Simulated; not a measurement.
**Na2S: vacancy hop by nudged elastic band**

input.yaml:

```yaml
crystal:
  lattice:
    - [6.69509601, 0.0, 0.0]
    - [0.0, 8.22537516, 0.0]
    - [0.0, 0.0, 8.01075675]
  atoms:
    - { symbol: S, position: [0.24325156, 0.12429145, 0.8846613] }
    - { symbol: S, position: [0.74568497, 0.12429548, 0.61735914] }
    - { symbol: S, position: [0.7556075, 0.37470674, 0.11846376] }
    - { symbol: Na, position: [0.14971389, 0.12707484, 0.57506227] }
    - { symbol: Na, position: [0.35040679, 0.37679079, 0.07446024] }
    - { symbol: Na, position: [0.65207952, 0.1264531, 0.92532242] }
    - { symbol: Na, position: [0.84873842, 0.37740471, 0.42220195] }
    - { symbol: Na, position: [0.01761842, 0.12463508, 0.18284311] }
    - { symbol: Na, position: [0.48116181, 0.37267714, 0.6860257] }
    - { symbol: Na, position: [0.52231635, 0.12797784, 0.31458813] }
    - { symbol: Na, position: [0.97852403, 0.37126104, 0.81150572] }
    - { symbol: S, position: [0.24407449, 0.6215118, 0.8881975] }
    - { symbol: S, position: [0.25475035, 0.87898079, 0.38148509] }
    - { symbol: S, position: [0.7423381, 0.62647958, 0.61467931] }
    - { symbol: S, position: [0.75643476, 0.8720724, 0.11379999] }
    - { symbol: Na, position: [0.15798765, 0.62387972, 0.58102794] }
    - { symbol: Na, position: [0.34952932, 0.87500911, 0.0812968] }
    - { symbol: Na, position: [0.65474591, 0.62237654, 0.92638831] }
    - { symbol: Na, position: [0.85162209, 0.87610072, 0.42236139] }
    - { symbol: Na, position: [0.0197074, 0.62250946, 0.18681005] }
    - { symbol: Na, position: [0.48087898, 0.8779921, 0.68660041] }
    - { symbol: Na, position: [0.51882074, 0.62608294, 0.31473222] }
    - { symbol: Na, position: [0.9825466, 0.87652202, 0.81295283] }
kpoints:
  mp_grid: { grid: [2, 2, 2] }
magnetization:
  spin_polarized: false
scf:
  occupations: { method: gaussian, width: 0.1 }
hamiltonian:
  pseudopotentials: { kind: paw }
  xc: pbesol
basis:
  ecutwfc: 420
neb:
  images: 5
  relax_end_points: true
  climbing: true
  f_tol: 0.1
  max_iterations: 40
  order_check: false
  final_atoms:
    - { symbol: S, position: [0.24325156, 0.12429145, 0.8846613] }
    - { symbol: S, position: [0.74568497, 0.12429548, 0.61735914] }
    - { symbol: S, position: [0.25757754, 0.37660132, 0.38526777] }
    - { symbol: Na, position: [0.14971389, 0.12707484, 0.57506227] }
    - { symbol: Na, position: [0.35040679, 0.37679079, 0.07446024] }
    - { symbol: Na, position: [0.65207952, 0.1264531, 0.92532242] }
    - { symbol: Na, position: [0.84873842, 0.37740471, 0.42220195] }
    - { symbol: Na, position: [0.01761842, 0.12463508, 0.18284311] }
    - { symbol: Na, position: [0.48116181, 0.37267714, 0.6860257] }
    - { symbol: Na, position: [0.52231635, 0.12797784, 0.31458813] }
    - { symbol: Na, position: [0.97852403, 0.37126104, 0.81150572] }
    - { symbol: S, position: [0.24407449, 0.6215118, 0.8881975] }
    - { symbol: S, position: [0.25475035, 0.87898079, 0.38148509] }
    - { symbol: S, position: [0.7423381, 0.62647958, 0.61467931] }
    - { symbol: S, position: [0.75643476, 0.8720724, 0.11379999] }
    - { symbol: Na, position: [0.15798765, 0.62387972, 0.58102794] }
    - { symbol: Na, position: [0.34952932, 0.87500911, 0.0812968] }
    - { symbol: Na, position: [0.65474591, 0.62237654, 0.92638831] }
    - { symbol: Na, position: [0.85162209, 0.87610072, 0.42236139] }
    - { symbol: Na, position: [0.0197074, 0.62250946, 0.18681005] }
    - { symbol: Na, position: [0.48087898, 0.8779921, 0.68660041] }
    - { symbol: Na, position: [0.51882074, 0.62608294, 0.31473222] }
    - { symbol: Na, position: [0.9825466, 0.87652202, 0.81295283] }
```

Run with:

```bash
dft run input.yaml --threads 4 --pin off --max-ram 8192MiB --backend cpu --events-out ev --progress --plain --runs-dir out
```

Origin of the cell: a database entry, scaled a little.

The cell is 1×2×1 cells of Na2S with one S taken out; atom 3 (S) hops into the empty site, 3.96 Å away before the end points are relaxed. All atoms were shaken by about 0.02 Å first.

Output (shortened):

```
Warning: neb: disabling space-group detection — the band's intermediate images generally break the endpoint symmetry, so no spatial operation reduces the k-mesh or symmetrises the density, ex […]
Pseudopotentials: kind: paw
Pseudopotential: S, paw, valence charge 6, recommended cutoff 420 eV (normal), S.paw
Pseudopotential: Na, paw, valence charge 9, recommended cutoff 420 eV (normal), Na.paw
Functional definition: PBEsol
  exchange = pbesol_x
  correlation = pbesol_c
parallel-image band execution: 4 concurrent image workers
NEB image 0
Crystal: 23 atoms, lattice volume = 441.150 Å³
Basis set: ecut = 420 eV, 8635 PW (Γ), exchange–correlation on 90×120×108 points (8 copies of the dense FFT grid, shifted against one another)
Bands: 116, of which v1, the nominal top of the filled ones, is band 93 counted from 1 (92 counted from 0)
Symmetry: 1 space group operations
k-points: 8
[… 6 lines left out …]
Initial density: superposition of atomic densities (neutral atoms: chi_scale 0, normalization atom), corrected by the library's trained network
Functional: x = pbesol(κ = 0.804, μ = 0.123457), c = pbesol(β = 0.046)
SCF iter   1: F=—  HF=-29827.981041 eV  Δρ=5.26e-3  dr2=3.22e-1  defer=15
SCF iter   2: F=—  HF=-29827.882767 eV  Δρ=2.12e-3  dr2=6.69e-2  defer=22
SCF iter   3: F=—  HF=-29827.860499 eV  Δρ=6.67e-4  dr2=6.56e-3  defer=22
SCF iter   4: F=—  HF=-29827.858429 eV  Δρ=2.89e-4  dr2=2.49e-4  defer=97
SCF iter   5: F=—  HF=-29827.858294 eV  Δρ=6.02e-5  dr2=1.84e-5  defer=105
SCF iter   6: F=—  HF=-29827.858246 eV  Δρ=1.29e-5  dr2=7.27e-7  defer=105
SCF iter   7: F=-29827.858246 eV  HF=-29827.858246 eV  Δρ=3.02e-6  dr2=4.39e-8
NEB iter   1: max|band force component| = 1.674e1 eV/Å  barrier→ = 8.2217 eV  barrier← = 8.2218 eV  Δτ_max = 0.2000 Å  (62 SCF iters)
NEB iter   2: max|band force component| = 6.270e0 eV/Å  barrier→ = 3.7320 eV  barrier← = 3.7320 eV  Δτ_max = 0.2000 Å  (41 SCF iters)
NEB iter   3: max|band force component| = 2.776e0 eV/Å  barrier→ = 2.4465 eV  barrier← = 2.4465 eV  Δτ_max = 0.2000 Å  (37 SCF iters)
NEB iter   4: max|band force component| = 1.164e0 eV/Å  barrier→ = 1.9506 eV  barrier← = 1.9507 eV  Δτ_max = 0.1775 Å  (36 SCF iters)
NEB iter   5: max|band force component| = 6.130e-1 eV/Å  barrier→ = 1.8246 eV  barrier← = 1.8246 eV  CI = image 3  Δτ_max = 0.1492 Å  (36 SCF iters)
NEB iter   6: max|band force component| = 1.909e-1 eV/Å  barrier→ = 1.8392 eV  barrier← = 1.8393 eV  CI = image 3  Δτ_max = 0.0884 Å  (35 SCF iters)
NEB iter   7: max|band force component| = 9.663e-2 eV/Å  barrier→ = 1.8198 eV  barrier← = 1.8199 eV  CI = image 3  Δτ_max = 0.0399 Å  (32 SCF iters)
NEB iter   8: max|band force component| = 1.325e-1 eV/Å  barrier→ = 1.8151 eV  barrier← = 1.8152 eV  CI = image 3  Δτ_max = 0.0311 Å  (9 SCF iters)
NEB iter   9: max|band force component| = 3.678e-2 eV/Å  barrier→ = 1.8136 eV  barrier← = 1.8136 eV  CI = image 3  Δτ_max = 0.0000 Å  (30 SCF iters)
--- NEB band (7 images, 9 band iterations, 318 SCF iterations, 40 more in tests of the images' electronic states and relaxations of end points) ---
  forward barrier  = 1.813588 eV
  backward barrier = 1.813620 eV
  lagrangian_above_aufbau_ev (what the smearing adds, to first order; not taken off the barriers): saddle image -0.020307 eV, end points -0.000000 and -0.000000 eV
  climbing image's point = of an order that was not read
  energies are F+E_penalty+E_count in eV, relative to image 0
  image     s (Å)  Δ vs image 0  max|band force component| (eV/Å)
      0    0.0000      0.000000                                 —
      1    0.8091      0.469072                          1.293e-2
      2    1.6180      1.287033                          3.573e-2
  *   3    2.4270      1.813588                          3.678e-2
      4    3.3436      1.076848                          3.194e-2
      5    4.2597      0.337766                          7.921e-3
      6    5.1757     -0.000032                                 —
```

The converged band:

```csv
image,path over all atoms (Å),ΔF (eV),S x,y,z (Å)
0,0.00,0.000,4.97,3.09,0.94
1,0.81,0.469,4.50,3.09,1.25
2,1.62,1.287,3.96,3.09,1.59
3,2.43,1.814,3.40,3.09,2.04
4,3.34,1.077,2.76,3.09,2.65
5,4.26,0.338,2.12,3.09,2.99
6,5.18,0.000,1.63,3.09,3.06
```

Highest image (3), forces in eV/Å:

```xyz
23
Lattice="6.695 0.000 0.000 0.000 8.225 0.000 0.000 0.000 8.011" Properties=species:S:1:pos:R:3:forces:R:3 pbc="T T T" image=3
S     1.695    1.003    6.918   -0.005    0.004   -0.003
S     5.070    1.027    5.115    0.004   -0.002    0.007
S     3.402    3.086    2.043    0.015    0.000   -0.001
Na    1.064    1.180    4.365   -0.004    0.000    0.004
Na    1.500    3.086    0.496   -0.024    0.000   -0.035
Na    4.249    1.396    7.818    0.004    0.004    0.000
Na    5.643    3.086    3.246    0.000    0.000    0.001
Na    0.302    0.737    1.303    0.008    0.003    0.003
Na    3.263    3.086    5.268   -0.007    0.000    0.001
Na    3.708    0.672    2.785    0.002   -0.010    0.003
Na    6.498    3.086    6.312    0.010    0.000    0.009
S     1.695    5.169    6.918   -0.005   -0.004   -0.003
S     1.683    7.198    3.020    0.009    0.000   -0.001
S     5.070    5.144    5.115    0.004    0.002    0.007
S     5.019    7.198    0.991   -0.006    0.000    0.006
Na    1.064    4.991    4.365   -0.004    0.000    0.004
Na    2.461    7.198    0.422   -0.002    0.000    0.002
Na    4.249    4.775    7.818    0.004   -0.004    0.000
Na    5.835    7.198    3.628   -0.012    0.000   -0.011
Na    0.302    5.434    1.303    0.008   -0.003    0.003
Na    3.164    7.198    5.568   -0.004    0.000    0.003
Na    3.708    5.499    2.785    0.002    0.010    0.003
Na    6.414    7.198    6.578    0.005    0.000    0.001
```

Barrier of this path: 1.81 eV forwards, 1.81 eV backwards, after 9 band iterations.

Caveats: the k mesh is coarse if the cell is a metal; a small cell with a neutral vacancy and no spin, whose shape can make like sites unlike; the cell is held at a rescaled volume, and strain moves barriers; the hop was drawn among near neighbours and need not be the easiest path; few images and a loose tolerance, and neither the top nor the ends were tested for their order.

Time: 2.9 min on 4 threads of Intel(R) Xeon(R) 6975P-C (Granite Rapids), on a shared host, peak memory 2.6 GiB, from the program's own first density.
